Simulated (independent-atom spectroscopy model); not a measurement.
X-ray reflectivity of CuO / Si

Calculated: specular X-ray reflectivity by Parratt recursion with Névot-Croce roughness and Henke factors; no beam divergence or background; θ is the grazing angle of incidence, not 2θ. Photon energy 8047.8 eV; layers from the top.

| layer | density (g/cm³) | thickness (nm) | roughness of its top (nm) |
| --- | --- | --- | --- |
| CuO | 5.66 | 4.84 | 0.37 |
| Si | 2.33 | substrate | 0.51 |

```
θ (°)  log₁₀ R
  0.1    -0.01
 0.15    -0.01
  0.2    -0.02
 0.25    -0.34
  0.3    -0.60
 0.35    -0.82
  0.4    -1.01
 0.45    -1.21
  0.5    -1.40
 0.55    -1.60
  0.6    -1.80
 0.65    -2.02
  0.7    -2.26
 0.75    -2.52
  0.8    -2.80
 0.85    -3.11
  0.9    -3.44
 0.95    -3.69
    1    -3.75
 1.05    -3.68
  1.1    -3.59
 1.15    -3.53
  1.2    -3.50
 1.25    -3.50
  1.3    -3.52
 1.35    -3.57
  1.4    -3.65
 1.45    -3.74
  1.5    -3.85
 1.55    -3.99
  1.6    -4.15
 1.65    -4.32
  1.7    -4.52
 1.75    -4.72
  1.8    -4.89
 1.85    -4.99
  1.9    -5.02
 1.95    -4.99
    2    -4.94
 2.05    -4.90
  2.1    -4.89
 2.15    -4.89
  2.2    -4.91
 2.25    -4.96
  2.3    -5.02
 2.35    -5.10
  2.4    -5.19
 2.45    -5.30
  2.5    -5.43
 2.55    -5.56
```

The reflectivity stays below one half from 0.25° on. Away from its ends the grid shows 2 minima deeper than 0.02 in log₁₀ R, and log₁₀ R is -5.6 at 2.55°.
